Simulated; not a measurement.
Sb₂S₃:
Space group Pnma (No. 62); a = 11.034 Å, b = 3.811 Å, c = 10.800 Å, α = 90.00°, β = 90.00°, γ = 90.00°

| atom | site | symmetry | x | y | z |
|---|---|---|---|---|---|
| Sb | 4c | .m. | 0.4792 | 0.2500 | 0.3257 |
| Sb | 4c | .m. | 0.1560 | 0.2500 | 0.5328 |
| S | 4c | .m. | 0.2877 | 0.2500 | 0.1931 |
| S | 4c | .m. | 0.0499 | 0.7500 | 0.3728 |
| S | 4c | .m. | 0.1256 | 0.2500 | 0.9417 |

Relaxed at zero pressure with LDA (plane waves, PAW).

The volume is lowered by 6 % and shape and atoms relax at that volume. What pressure results, and how do the axes share the change?

2.8 GPa; a -3.2 %, b -0.9 %, c -1.9 %; the energy rises by 11 meV/atom.

The gap sampled on the k-mesh is 1.09 eV before. And after?

0.83 eV.

Give the new structure.


Space group Pnma (No. 62); a = 10.6761 Å, b = 3.7761 Å, c = 10.5902 Å, α = β = γ = 90.00°

```tsv
atom	site	symmetry	x	y	z
Sb	4c	.m.	0.4881	0.2500	0.3258
Sb	4c	.m.	0.1619	0.2500	0.5338
S	4c	.m.	0.2835	0.2500	0.1977
S	4c	.m.	0.0529	0.7500	0.3717
S	4c	.m.	0.1258	0.2500	0.9410
```

The phase is kept; no other phase was compared at this pressure.

Symmetry was held in the LDA relaxation; of distortions, only those at the zone centre were tested, and only for the structure at zero pressure. A crystal of weakly bound chains computed without a dispersion correction: the cell and the soft elastic constants depend strongly on that. Scalar-relativistic: spin–orbit coupling is off unless named, which matters more the heavier the elements.

Potentials: the later of the program's two PAW sets.
